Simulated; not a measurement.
The relaxed structure here is a generated cell of Ti3Al: the first start was made by placing the elements on the sites of a structure type, and the end was not matched to a known phase here, so it may be hypothetical. Known forms of Ti3Al include space group No. 194.

A relaxed structure of Ti3Al. Space group C2/m (No. 12). Computed with PBEsol (plane waves to 420 eV, PAW, scalar-relativistic).

```xyz
8
Lattice="2.4958 -4.3575 0.0000 2.4958 4.3575 0.0000 -1.7651 0.0000 6.6628" Properties=species:S:1:pos:R:3 pbc="T T T"
Al     2.4958    -2.9478     0.0000
Al     2.4958     2.9478     0.0000
Ti     0.7386     0.0000     2.2898
Ti     2.4879     0.0000     4.3731
Ti     3.2914    -1.4786     2.2221
Ti    -0.0649    -1.4786     4.4407
Ti    -0.0649     1.4786     4.4407
Ti     3.2914     1.4786     2.2221
```

For Ti3Al, the volume per atom is 18.11 Å³ and the band gap is no gap (metallic). The density of states at the Fermi level is about 0.69 states/eV/atom (0.05 eV Fermi–Dirac broadening, 11×11×7 k-mesh) and the shortest distances comes out as Ti–Ti 2.72 Å; Al–Ti 2.78 Å; Al–Al 2.82 Å. The k-mesh comes out as 11×11×7.

No spin polarisation in the result.

The run could not lose the symmetry of its start, so the end can be a saddle point.
